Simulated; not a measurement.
## Is this NaAu7 stable against decomposition?

Level of theory: DFT PBE, scalar-relativistic, plane waves, PAW. Settings: cutoff 420 eV, Γ-centred meshes spaced at most about 0.3 Å⁻¹, and about 0.25 Å⁻¹ or finer for metals (2π included), Gaussian smearing. No spin polarisation.

Formation energies are uncorrected and refer to the elements' standard structures at the same level.

These are static total energies at zero pressure. These runs have no spin–orbit coupling, which can matter for Au.

The competitors are the elements and 3 reference phases of this chemical system (from databases or known types: Na2Au, NaAu, NaAu2), relaxed at the same level; other known phases may be missing.

The candidate was reached from: SbPt7 type (Fm-3m).

```cif
data_structure
_symmetry_space_group_name_H-M 'P 1'
_symmetry_Int_Tables_number 1
_cell_length_a 5.8970
_cell_length_b 5.8970
_cell_length_c 5.8970
_cell_angle_alpha 60.000
_cell_angle_beta 60.000
_cell_angle_gamma 60.000
_cell_volume 145.00
loop_
_atom_site_label
_atom_site_type_symbol
_atom_site_fract_x
_atom_site_fract_y
_atom_site_fract_z
_atom_site_occupancy
Na1 Na 0.00000 0.00000 0.00000 1
Au1 Au 0.50000 0.50000 0.50000 1
Au2 Au 0.00000 0.50000 0.00000 1
Au3 Au 0.50000 0.00000 0.00000 1
Au4 Au 0.00000 0.50000 0.50000 1
Au5 Au 0.50000 0.00000 0.50000 1
Au6 Au 0.00000 0.00000 0.50000 1
Au7 Au 0.50000 0.50000 0.00000 1
```

The lowest competing mixture at this composition:

| phase | space group | source | share of atoms | ΔE_f (eV/atom) |
| --- | --- | --- | --- | --- |
| Au | - | element | 0.6250 | -0.0026 |
| NaAu2 | Fd-3m (No. 227) | Materials Project | 0.3750 | -0.374 |

The lowest database cell of Au (-0.0026) lies slightly below the reference, hence the non-zero entry.

Question: What are the hull's energy here, the candidate's formation energy and its margin?

Answer: The hull lies at -0.142 eV/atom, the weighted sum of the last column. The candidate has -0.101 eV/atom, which is 41 meV/atom above it. The candidate matches no cell in the subsets of the Crystallography Open Database and the Materials Project at hand. That margin is within the range where metastable phases are often made. Checks: no imaginary mode on a 2×2×2 q mesh.
